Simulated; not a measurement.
CdSnN₂:
```
CELL_PARAMETERS angstrom
      1.62767     0.93973     5.54888
     -1.62767     0.93973     5.54888
      0.00000    -1.87947     5.54888
ATOMIC_POSITIONS crystal
  Cd 0.00000 0.00000 0.00000
  Sn 0.50000 0.50000 0.50000
  N  0.76183 0.76183 0.76183
  N  0.23817 0.23817 0.23817
```

Relaxed with r²SCAN. Special points in fractions of this cell's reciprocal vectors: Γ (0.000, 0.000, 0.000); T (0.500, 0.500, 0.500); H2 (0.814, 0.186, 0.500); H0 (0.500, -0.186, 0.186); L (0.500, 0.000, 0.000); S0 (0.343, -0.343, 0.000); S2 (0.657, 0.000, 0.343); F (0.500, 0.000, 0.500).

Q: List the band energies nearest the valence-band maximum at these points for plane-wave PAW r²SCAN.

A: In eV from the valence-band maximum; about four levels below and three above (degenerate sets whole), none deeper than 8.9 eV; points with the same levels are listed once.

```json
[
 {"k": "Γ", "below": "-1.08 -1.08 -0.26 -0.26", "above": "0.24 3.84 7.22"},
 {"k": "T", "below": "-0.71 -0.71 -0.67 -0.67", "above": "2.92 3.66 6.65"},
 {"k": "H2", "below": "-4.15 -3.32 -1.31 -1.24", "above": "4.56 4.69 7.08"},
 {"k": "L", "below": "-2.46 -2.37 -2.36 -1.02", "above": "3.50 4.54 6.48"},
 {"k": "S0", "below": "-4.54 -3.29 -1.40 -1.20", "above": "4.30 5.42 6.64"},
 {"k": "F", "below": "-3.07 -2.79 -0.12 -0.07", "above": "1.48 3.62 7.28"}
]
```

Space group R-3m. The start of the workflow was typed in or built on a structure type; neither database checked (COD, Materials Project) lists it. Its standing as an ambient phase is unchecked. The r²SCAN relaxation kept the symmetry of its start; its stability against distortions is not shown here. Its formation energy is positive at this level, so the cell may be metastable or incomplete. Scalar-relativistic: spin–orbit coupling is off unless named, which matters more the heavier the elements.

Potentials: the earlier of the program's two PAW sets. The files were generated under PBE; for other functionals the program regenerates the frozen cores, and for LDA and PBEsol the local potential too.
